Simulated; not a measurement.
AlIr in space group Cmcm (No. 63; Al on 4c, Ir on 4c), PBEsol in a plane-wave PAW code, all energies at zero smearing, with the estimated change up to a 700 eV cutoff added, with one set of potentials and settings (totals compare only within such a set). Cell of 4 atoms (2 Al, 2 Ir): -24652.107 eV.

| element | reference phase | E (eV/atom) |
|---|---|---|
| Al | Fm-3m, 1 atoms in the cell | -524.5512 |
| Ir | Fm-3m, 1 atoms in the cell | -11800.4472 |

Formation energy per atom, worked out: (-24652.107 − 2×(-524.5512) − 2×(-11800.4472))/4 = -0.527 eV/atom (-51 kJ per mol of atoms), at 0 K, without zero-point energy or fitted corrections.

The start of the workflow was typed in or built on a structure type; neither database checked (COD, Materials Project) lists it. Its standing as an ambient phase is unchecked. The PBEsol relaxation kept the symmetry of its start; its stability against distortions is not shown here. The run is not spin-polarised. The references are the lowest solids computed at this level, not always the standard phases. Spin–orbit coupling is left out wherever it is not named.

Potentials: the earlier of the program's two PAW sets. The files were generated under PBE; for other functionals the program regenerates the frozen cores, and for LDA and PBEsol the local potential too.
